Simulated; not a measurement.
AlNi₃ (Cu3Au type), relaxed and computed with several functionals (plane waves, PAW).

| functional | a (Å) | ΔH_f (eV/atom) | B₀ by P(V) fit (GPa) | K_Hill (GPa) | G_Hill (GPa) | Θ_D (K) | spin order and moments (μB) |
|---|---|---|---|---|---|---|---|
| PBEsol | [?] | [?] | [?] | [?] | [?] | [?] | [?] |
| PBE | 3.567 | -0.43 | 182 | 181 | 83.5 | 496 | ferromagnetic; net 0.19 per atom; largest site about 0.3 |
| r²SCAN | 3.526 | -0.43 | 202 | 202 | 99.4 | 538 | ferromagnetic; net 0.23 per atom; largest site about 0.4 |

### Question
Some entries are withheld; supply them.

### Answer

- PBEsol, a (Å): 3.519
- PBEsol, ΔH_f (eV/atom): -0.44
- PBEsol, B₀ by P(V) fit (GPa): 203
- PBEsol, K_Hill (GPa): 203
- PBEsol, G_Hill (GPa): 91.8
- PBEsol, Θ_D (K): 517
- PBEsol, spin order and moments (μB): ferromagnetic; net 0.17 per atom; largest site about 0.3

Spin orders computed, not proven ground states: AlNi3, Cu3Au type with PBEsol ferromagnetic; AlNi3, Cu3Au type with PBE ferromagnetic; AlNi3, Cu3Au type with r²SCAN ferromagnetic. All cells were relaxed under the symmetry of their starts (and spin orders); stability against distortions was not tested throughout.

Potentials: the later of the program's two PAW sets.

The program is a plane-wave DFT code.

Formation energies count from the lowest solids of the elements computed at the same level, not from gases.
